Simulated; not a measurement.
## Polymorphs and borrowed structures of BaS2

BaS2 was placed in 7 structures, taken from a database of computed structures, borrowed from other compounds or built from prototypes, and relaxed with PBEsol and then r2SCAN+rVV10 in a PAW code, symmetry kept. Energies are static, from a final single point; gaps are the least over its mesh and special points. Computed values for non-magnetic cells; some structures come from databases, others from prototypes and may be hypothetical.

| start | ends in | volume (Å³/atom) | energy, r2SCAN+rVV10 (meV/atom) | gap, r2SCAN+rVV10 (eV) | shaken (PBEsol) |
| --- | --- | --- | --- | --- | --- |
| MoS2 type (No. 160) | R3m | 33.40 | 190 | 2.41 | falls 76 meV |
| MgH2 type (No. 136) | P4_2/mnm | 31.26 | 225 | 1.88 | falls 138 meV |
| database cell C2/c (6 atoms) | C2/c | 29.20 | 0 | 1.92 | returns (12 atoms) |
| SiO2 type (No. 122) | I-42d | 25.00 | 681 | metal | falls 519 meV |
| MgF2 type (No. 58) | Immm | 30.10 | 43 | 1.20 | distorts, same energy |
| CaF2 type (No. 225) | Fm-3m | 31.65 | 844 | metal | falls 716 meV |
| SiS2 type (No. 72) | Cmmm | 28.49 | 194 | metal | falls 102 meV |

Energies count from the lowest cell; the last column tells what a randomly displaced small cell does when relaxed without symmetry, which tests only the distortions that fit it.

Of the symmetric cells the lowest is the one started from database cell C2/c (6 atoms), which ends in C2/c (No. 15), 43 meV an atom below the next (MgF2 type (No. 58)). Other structures, not tried here, could lie lower.

The falls are PBEsol's, in meV an atom on the shaken cell's own mesh; a cell that falls isn't a minimum, and its place in the table may change once it distorts.

The cells in order of energy (the first three):
- database cell C2/c (6 atoms): C2/c, 29.20 Å³ an atom. Around Ba lie 8 S at 3.15–3.24 Å; around S lie 1 S at 2.11 Å and 4 Ba at 3.15–3.24 Å.
- MgF2 type (No. 58): Immm, 30.10 Å³ an atom. Ba is surrounded by 8 S at 3.20–3.24 Å; S is surrounded by 1 S at 2.11 Å and 4 Ba at 3.20–3.24 Å.
- MoS2 type (No. 160): R3m, 33.40 Å³ an atom. Ba has 7 S at 3.10–3.40 Å; S has 1 S at 2.12 Å and 3 Ba at 3.10 Å; S has 1 S at 2.12 Å and 4 Ba at 3.13–3.40 Å.

The lowest symmetric cell:
```
CELL_PARAMETERS angstrom
4.65346 -2.36934 -0.01146
4.65346 2.36934 -0.01146
-4.25996 0.00000 7.95587
ATOMIC_POSITIONS crystal
Ba 0.14357 0.85643 0.25000
Ba 0.85643 0.14357 0.75000
S 0.48565 0.19177 0.97778
S 0.80823 0.51435 0.52222
S 0.19177 0.48565 0.47778
S 0.51435 0.80823 0.02222
```

Spin-orbit coupling is left out.

Wall-clock times: r2SCAN+rVV10 single point (7 runs, 3 to 6 atoms), 6.7 to 29 s each on 2 threads; PBEsol relaxation (14 runs, 3 to 12 atoms), 2 s to 2.9 min each on 2 threads, plus one NVIDIA H100 GPU for 7 of the runs; r2SCAN+rVV10 relaxation (7 runs, 3 to 6 atoms), 16 to 92 s each on 2 threads. They ran on 2 threads of AMD EPYC 7R13 (Zen 3), plus one NVIDIA H100 GPU for 7 of the runs. Each time covers all that its run computed. The hosts were shared, so the times are rough. The program was a development build.
